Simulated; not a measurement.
Consider the following.

ZnS:
```
ZnS
1.0
    3.83431     0.00000     0.00000
   -1.91716     3.32061     0.00000
    0.00000     0.00000     6.27821
Zn S
2 2
Direct
  0.66667   0.33333   0.00004
  0.33333   0.66667   0.50004
  0.66667   0.33333   0.62516
  0.33333   0.66667   0.12516
```

This is the HSE06-relaxed structure.

Problem. All from DFT-HSE06 with PAW potentials, unless another level is named. Estimate the band gap.

Solution. 3.35 eV (direct).

Problem. What about the valence-band maximum?

Solution. at Γ.

Space group P6_3mc (wurtzite). The HSE06 relaxation kept the symmetry of its start. The hybrid was solved on a coarse mesh, the path and, where they were found, the r²SCAN edge points; its band edges are the extreme levels among these.

Potentials: the later of the program's two PAW sets.
